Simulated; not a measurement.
Zr:
```yaml
crystal:
  lattice:
    - [4.97198, 0.00000, 0.00000]
    - [-2.48599, 4.30586, 0.00000]
    - [0.00000, 0.00000, 3.10861]
  atoms:
    - { symbol: Zr, position: [0.00000, 0.00000, 0.50000] }
    - { symbol: Zr, position: [0.33333, 0.66667, 0.00000] }
    - { symbol: Zr, position: [0.66667, 0.33333, 0.00000] }
```

Relaxed with PBE+D3(BJ). Special points in fractions of this cell's reciprocal vectors: Γ (0.000, 0.000, 0.000); M (0.500, 0.000, 0.000); K (0.333, 0.333, 0.000); A (0.000, 0.000, 0.500); L (0.500, 0.000, 0.500); H (0.333, 0.333, 0.500).

Problem. List the band energies nearest the Fermi level at these points for PBE+D3(BJ) in a plane-wave PAW code.

Solution. In eV from the Fermi level; about four levels below and three above (degenerate sets whole), none deeper than 8.9 eV; points with the same levels are listed once.

```
k                          below                above
-  -----------------------------  -------------------
Γ  -0.49 -0.49 -0.44 -0.44 -0.16       0.86 1.67 1.67
M        -0.66 -0.63 -0.51 -0.01       0.73 1.12 1.75
K  -3.00 -3.00 -0.51 -0.51 -0.07       0.25 0.71 0.71
A        -2.11 -1.97 -1.97 -1.34  1.23 1.23 1.73 1.73
L        -2.03 -1.57 -0.83 -0.47       0.29 0.95 1.33
H  -1.59 -1.59 -1.14 -1.07 -1.07  0.55 0.55 0.95 0.95
```

Space group P6/mmm. This is a known high-pressure phase of the composition, computed here at zero pressure and temperature. Symmetry was held in the PBE+D3(BJ) relaxation; whether a distortion lowers the energy is not shown. No spin polarisation was allowed. The pairwise dispersion correction was not fitted to metals. Spin–orbit coupling is left out wherever it is not named.

Potentials: the earlier of the program's two PAW sets.
